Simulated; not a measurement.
Given:

Cu3PdN:
```cif
data_Cu3NPd
_chemical_formula_sum 'Cu3 Pd1 N1'
_space_group_name_H-M_alt 'P 1'
_space_group_IT_number 1
_cell_length_a 3.82001
_cell_length_b 3.82001
_cell_length_c 3.82001
_cell_angle_alpha 90.000
_cell_angle_beta 90.000
_cell_angle_gamma 90.000
loop_
_space_group_symop_operation_xyz
  'x, y, z'
loop_
_atom_site_label
_atom_site_type_symbol
_atom_site_fract_x
_atom_site_fract_y
_atom_site_fract_z
_atom_site_occupancy
Cu1 Cu 0.50000 0.00000 0.00000 1
Cu2 Cu 0.00000 0.50000 0.00000 1
Cu3 Cu 0.00000 0.00000 0.50000 1
Pd1 Pd 0.50000 0.50000 0.50000 1
N1 N 0.00000 0.00000 0.00000 1
```

This is the PBEsol-relaxed structure.

All from the unnamed program at the PBEsol level (PAW), unless another level is named. Predict the formation energy from the elements (no fitted shifts).

0.067 eV/atom.

Give the density of states at the Fermi level.

0.04 states/eV per atom (mean over ±0.08 eV).

Give the gap with spin–orbit coupling.

none (metallic).

Space group Pm-3m (anti-perovskite). The workflow started from a Materials Project entry (that database holds measured and hypothetical structures alike); the Crystallography Open Database copy checked does not list it. Its standing as an ambient phase is unchecked. The PBEsol relaxation kept the symmetry of its start; of distortions, only those at the zone centre were tested. The run is not spin-polarised. A small band overlap can be real or an error of a semilocal functional. The references are the lowest solids computed at this level, not always the standard phases (solids in place of the gases). Spin–orbit coupling is left out wherever it is not named.

Potentials: the earlier of the program's two PAW sets. The files were generated under PBE; for other functionals the program regenerates the frozen cores, and for LDA and PBEsol the local potential too.
